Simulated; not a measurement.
**How far is this ZrS₂ from the hull?**

These are results of DFT PBE, scalar-relativistic, plane waves, PAW, not measurements. Settings: cutoff 420 eV, Γ-centred meshes spaced at most about 0.3 Å⁻¹, and about 0.25 Å⁻¹ or finer for metals (2π included), Gaussian smearing. No spin polarisation.

Energies over the elements count from the elements' standard structures at the same level, with no fitted energy shifts.

Temperature and zero-point effects are left out. No dispersion correction is applied, so the spacing and binding between layers, chains or molecules are poorly described (P-3m1), and this can change margins and order among such cells. The reference form of S is held partly by dispersion forces, which this level lacks.

The competitors are the elements and 7 reference phases of this chemical system (from databases or known types: Zr2S, Zr3S2, Zr3S4, Zr9S2, ZrS, ZrS2, ZrS3), relaxed at the same level; other known phases may be missing.

The candidate was reached from: a relaxed cell, shaken at random and relaxed again.

```
Zr S
1.0
     3.77688    0.00000    0.00000
     0.00000    4.93522    0.00000
     0.00000    0.00000    6.39984
Zr S
2 4
Direct
  0.50000 0.36070 0.14790
  0.50000 0.63930 0.64790
  0.50000 0.12024 0.49711
  0.50000 0.87976 0.99711
  0.00000 0.61730 0.35499
  0.00000 0.38270 0.85499
```

Q: Is it stable, and against what?

A: Not the lowest form: another structure of the same formula lies lower. Its formation energy is -1.294 eV/atom. The lowest competing phase at this composition is this:

| phase | space group | source | share of atoms | ΔE_f (eV/atom) |
| --- | --- | --- | --- | --- |
| ZrS2 | P-3m1 (No. 164) | COD | 1.0000 | -1.566 |

The candidate lies 0.27 eV/atom above this phase. The candidate matches no cell in the subsets of the Crystallography Open Database and the Materials Project at hand. The margin is far too high for a likely synthesis.
